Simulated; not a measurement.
Calculated with an electronic-structure code: AgB2, relaxation

The input file (plane waves):

```yaml
crystal:
  lattice:
    - [0.0, 2.492781, 2.492781]
    - [2.492781, 0.0, 2.492781]
    - [2.492781, 2.492781, 0.0]
  atoms:
    - { symbol: B, position: [0.25, 0.25, 0.25] }
    - { symbol: B, position: [0.75, 0.75, 0.75] }
    - { symbol: Ag, position: [0.0, 0.0, 0.0] }
  symmetry: { tolerance: 0.0003 }
kpoints:
  mp_grid: { grid: [12, 12, 12], shift: [0, 0, 0] }
magnetization:
  spin_polarized: false
scf:
  occupations: { method: fermi_dirac }
  lower_state_search: "off"
hamiltonian:
  pseudopotentials: { kind: paw }
  xc: r2scan
basis:
  ecutwfc: 500
  fft_grid_basis: typed
relax:
  max_steps: 80
  cell: { p_target: 0.0 }
  f_tol: 0.03
output:
  forces: true
  stress: true
  eigenvalues: true
  bader: true
  populations: true
  elf: true
  write_potential: true
  volumetric_format: npy
  dos:
    e_range: [-12, 8]
    de: 0.05
    projected: { site_lists: { Ag: [Ag], B: [B] } }
  write_density: true
checkpoint:
  read: saved_state
```

Launch command:

```bash
dft run input.yaml --threads 2 --pin off --max-ram 2560MiB --backend cpu --events-out ev --progress --plain --runs-dir out
```

Origin of the cell: a known structure type with other elements, at an estimated volume, so it need not be a known compound.

The smearing width isn't typed, so it takes its default of 0.1 eV.

The saved state is a converged single point of the same cell.

Steps («new basis» is an SCF on plane waves selected anew at the same cell):

```json
{"step": "1", "ΔF (meV/atom)": "0.0", "max force component (eV/Å)": "0.000", "P (GPa)": "19.47", "volume (Å³)": "30.98", "SCF iterations": "5", "step was": "accepted"}
{"step": "2", "ΔF (meV/atom)": "-55.3", "max force component (eV/Å)": "0.000", "P (GPa)": "4.21", "volume (Å³)": "33.35", "SCF iterations": "7", "step was": "accepted"}
{"step": "3", "ΔF (meV/atom)": "-58.9", "max force component (eV/Å)": "0.000", "P (GPa)": "0.85", "volume (Å³)": "34.07", "SCF iterations": "6", "step was": "accepted"}
{"step": "4", "ΔF (meV/atom)": "-59.1", "max force component (eV/Å)": "0.000", "P (GPa)": "0.06", "volume (Å³)": "34.25", "SCF iterations": "5", "step was": "accepted"}
{"step": "5", "ΔF (meV/atom)": "-59.1", "max force component (eV/Å)": "0.000", "P (GPa)": "0.00", "volume (Å³)": "34.27", "SCF iterations": "4", "step was": "accepted"}
{"step": "6", "ΔF (meV/atom)": "-59.6", "max force component (eV/Å)": "0.000", "P (GPa)": "0.04", "volume (Å³)": "34.27", "SCF iterations": "7", "step was": "new basis"}
```

Step 1, with forces in eV/Å:

```xyz
3
Lattice="0.000 2.493 2.493 2.493 0.000 2.493 2.493 2.493 0.000" Properties=species:S:1:pos:R:3:forces:R:3 pbc="T T T" step=1
B     1.246    1.246    1.246    0.000    0.000    0.000
B     3.739    3.739    3.739    0.000    0.000    0.000
Ag    0.000    0.000    0.000    0.000    0.000    0.000
```

Step 2, with forces in eV/Å:

```xyz
3
Lattice="0.000 2.555 2.555 2.555 0.000 2.555 2.555 2.555 0.000" Properties=species:S:1:pos:R:3:forces:R:3 pbc="T T T" step=2
B     1.277    1.277    1.277    0.000    0.000    0.000
B     3.832    3.832    3.832    0.000    0.000    0.000
Ag    0.000    0.000    0.000    0.000    0.000    0.000
```

Step 3, with forces in eV/Å:

```xyz
3
Lattice="0.000 2.573 2.573 2.573 0.000 2.573 2.573 2.573 0.000" Properties=species:S:1:pos:R:3:forces:R:3 pbc="T T T" step=3
B     1.286    1.286    1.286    0.000    0.000    0.000
B     3.859    3.859    3.859    0.000    0.000    0.000
Ag    0.000    0.000    0.000    0.000    0.000    0.000
```

Step 6, with forces in eV/Å:

```xyz
3
Lattice="0.000 2.578 2.578 2.578 0.000 2.578 2.578 2.578 0.000" Properties=species:S:1:pos:R:3:forces:R:3 pbc="T T T" step=6
B     1.289    1.289    1.289    0.000    0.000    0.000
B     3.867    3.867    3.867    0.000    0.000    0.000
Ag    0.000    0.000    0.000    0.000    0.000    0.000
```

```
Free energy lowered by                                                                 : 59.6 meV/atom
Volume change                                                                          : 10.61 %
Final pressure                                                                         : 0.04 GPa
Relaxation steps listed                                                                : 6
Formation energy (elements under the same functional, gases as molecules, uncorrected) : 1.647 eV/atom
```

Caveats: no moments, though an odd count or open d shells may carry them; the relaxation held the start's symmetry, so the end may be a saddle point.

It ran for 18 s on 2 threads of Intel(R) Xeon(R) 6975P-C (Granite Rapids) (shared host), peak memory 0.48 GiB, from a saved density.
